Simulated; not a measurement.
With r²SCAN+D4 in a plane-wave PAW code, PbS in the orthorhombic phase (Cmcm; Pb on 4c, S on 4c) relaxes to a = 4.141 Å, b = 11.824 Å, c = 4.261 Å. Against the elements it lies at -0.66 eV/atom, with no fitted shifts.

It is gapped at this level: 1.36 eV (indirect). The screened hybrid HSE06 puts the gap at 1.62 eV. Gap from r²SCAN+D4 with spin–orbit coupling: 1.10 eV. The electron mass is 0.092, 1.2, 6.5 mₑ (principal values). The hole mass is 0.16, 0.17, 1.3 mₑ (principal values).

An equation-of-state fit gives a bulk modulus of 286 kbar. Bader charges are Pb +1.03, S -1.03 e.

The workflow started from a Materials Project entry (that database holds measured and hypothetical structures alike); the Crystallography Open Database copy checked does not list it. It is not the phase usual at ambient conditions (space group No. 225). The r²SCAN+D4 relaxation kept the symmetry of its start; whether a distortion lowers the energy is not shown. The references are the lowest solids computed at this level, not always the standard phases. Spin–orbit coupling is left out wherever it is not named.

Potentials: the later of the program's two PAW sets.
